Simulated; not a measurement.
An input (plane waves, PAW) for fluorite-structured RaF₂ that has something wrong with it:

```yaml
crystal:
  lattice:
    - [0.0, 3.1952695652, 3.1952695652]
    - [3.1952695652, 0.0, 3.1952695652]
    - [3.1952695652, 3.1952695652, 0.0]
  atoms:
    - { symbol: RAx, position: [0.0, 0.0, 0.0] }
    - { symbol: F, position: [0.25, 0.25, 0.25] }
    - { symbol: F, position: [0.75, 0.75, 0.75] }
basis:
  ecutwfc: 600
  ecutrho_ratio: 5
kpoints:
  mp_grid: { grid: [6, 6, 6] }
hamiltonian:
  xc: r2scan
scf:
  occupations: { method: gaussian, width: 0.05 }
  max_iter: 50
output:
  forces: true
  stress: true
```

Launched as:
```sh
dft run input.yaml --threads 4 --pin off --max-ram 8192MiB --backend cpu --events-out ev --progress --plain --runs-dir out
```

What is wrong with it?

An unknown element. Against the sound input: crystal.atoms[0].symbol: "Ra" → "RAx" (the cap on iterations is only a precaution).

What the program printed:

```
Error: YAML parse error: error: line 7 column 17: `RAx` is not an element symbol (H … Og, case-exact)
```

The input was refused before any iteration. Cost: 0.02 s on 4 threads of Intel(R) Xeon(R) Platinum 8375C CPU @ 2.90GHz (Ice Lake), with other jobs on the host, peak memory 0.027 GiB. The run before the change (r²SCAN, 600 eV, 6×6×6 mesh) gave:

| run | P (GPa) | gap on the mesh (eV) | cell moment (μB) | largest force component (eV/Å) |
| --- | --- | --- | --- | --- |
| sound | 0.0 | 6.64 | – | 0.000 |

The start was a prototype's sites filled with these elements; the Crystallography Open Database holds the compound in this structure.

Of that run: Semilocal functionals underestimate band gaps, commonly by a third or more.
